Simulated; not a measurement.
Phonons of a relaxed structure of SnO2 by density-functional perturbation theory (low response-accuracy setting, no LO–TO term) at the zone centre. These are PBEsol (plane waves to 420 eV, PAW, scalar-relativistic) values and carry that method's errors. Γ-centred k-mesh 6×6×6, Fermi–Dirac smearing 0.05 eV. The values are rounded to 5 cm⁻¹; in metals and narrow-gap cells they move by 10 % and more with mesh and smearing.

```xyz
12
Lattice="5.1115 0.0000 0.0000 0.0000 5.1115 0.0000 0.0000 0.0000 5.1115" Properties=species:S:1:pos:R:3 pbc="T T T"
Sn     0.0000     0.0000     0.0000
Sn     2.5557     2.5557     0.0000
Sn     0.0000     2.5557     2.5557
Sn     2.5557     0.0000     2.5557
O      1.7343     1.7343     1.7343
O      4.2900     0.8214     3.3772
O      3.3772     4.2900     0.8214
O      0.8214     3.3772     4.2900
O      3.3772     3.3772     3.3772
O      0.8214     4.2900     1.7343
O      1.7343     0.8214     4.2900
O      4.2900     1.7343     0.8214
```

Space group Pa-3 (No. 205).

Q: Is this structure dynamically stable at those wavevectors?

A: No instability shows at these points (nothing beyond 15i cm⁻¹, the threshold used here). Other wavevectors were not sampled, so this does not prove stability.

Q: Give the phonon wavenumbers.

A: 
```json
[
 {"q": "Γ", "wavenumbers (cm⁻¹; i marks imaginary)": "0 (×3), 95 (×3), 165 (×2), 170, 205 (×3), 230, 290 (×3), 305 (×3), 315, 440 (×2), 460 (×3), 525 (×3), 610 (×3), 615 (×2), 630 (×3)"}
]
```

No spin polarisation in the result.

The first start was generated by placing the elements on the sites of a structure type. Materials Project lists a structure of SnO2 in the same space group, Pa-3 (No. 205); the sites were not compared with it, nor with measured phases. Known forms of SnO2 include space group No. 136.
